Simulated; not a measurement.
Sn3Bi: how the half-step-shifted k-point mesh moves the results

All numbers below come from an electronic-structure code, DFT r2SCAN, scalar-relativistic, plane waves, PAW.

```
CELL_PARAMETERS angstrom
0.00000 3.84902 3.84902
3.84902 0.00000 3.84902
3.84902 3.84902 0.00000
ATOMIC_POSITIONS crystal
Sn 0.00000 0.00000 0.00000
Sn 0.25000 0.25000 0.25000
Sn 0.75000 0.75000 0.75000
Bi 0.50000 0.50000 0.50000
```

- plane-wave cutoff: 500 eV
- occupation rule: Gaussian smearing, 0.1 eV
- spin treatment: unpolarised

The atoms are held and the half-step-shifted k-point mesh is swept. Energies are extrapolated to zero smearing and count from the reference run, 10×10×10 Γ-centred mesh, Gaussian smearing 0.1 eV. The cell isn't necessarily relaxed at this level. Spin–orbit coupling is left out. Pressure is positive in compression. The shift lowers the symmetry that the mesh keeps.

```tsv
shifted mesh	ΔE (meV/atom)	P (GPa)	largest change of a force component (eV/Å)	irreducible points
4×4×4	-4.38	-0.56	0.138	10
6×6×6	2.39	-0.47	0.099	28
8×8×8	3.21	-0.65	0.071	60
```

Cost: 3 runs of about 1.2 core-minutes in all, on Arm Neoverse V1 (shared hosts).